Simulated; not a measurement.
SnS (rock salt), conventional cell a = 5.8487 Å, b = 5.8487 Å, c = 5.8487 Å, α = 90.00°, β = 90.00°, γ = 90.00°. The calculation uses the primitive cell of 2 atoms, to which meshes and values per cell refer.

Equation-of-state scan: isotropic scaling of the cell above, V₀ being its volume. Symmetry pins the atoms to their sites.

These are PBE (plane waves to 420 eV, PAW, scalar-relativistic) values and carry that method's errors. k mesh 10×10×10 (Γ-centred), Fermi-Dirac smearing 0.05 eV. E stands for the smeared free energy. At this level the bands of SnS touch or barely overlap. SnS was relaxed with its symmetry unable to fall. The relaxation of SnS began in P3_121 and ended in this group. This is one of several known forms of SnS; the measured ambient cells at hand have space group No. 62. The zero of ΔE is the relaxed starting cell. The last digit holds for this mesh only.

| V (Å³/atom) | ΔE (meV/atom) |
|---|---|
| 21.008 | 144.0 |
| 21.675 | 95.1 |
| 22.341 | 57.9 |
| 23.008 | 31.0 |
| 23.675 | 13.1 |
| 24.342 | 3.1 |
| 25.009 | 0.0 |
| 25.676 | 2.9 |
| 26.343 | 11.0 |
| 27.010 | 23.6 |
| 27.677 | 40.2 |
| 28.343 | 60.2 |
| 29.010 | 83.2 |

Task: What is the fitted pressure derivative B₀′?

Result: 4.1.

Task: What bulk modulus B₀ follows from a third-order Birch-Murnaghan fit?

Result: 53.7 GPa. Check by three points about V = 25.009 Å³/atom, step 1.334: d²E/dV² ≈ (13 − 2·0 + 11) meV / 1.334² = 0.0135 eV/Å⁶, and V·d²E/dV² × 160.2 = 54.1 GPa.

(A scan under strain: stresses follow from slopes of the energy per volume, elastic moduli from its curvatures.)
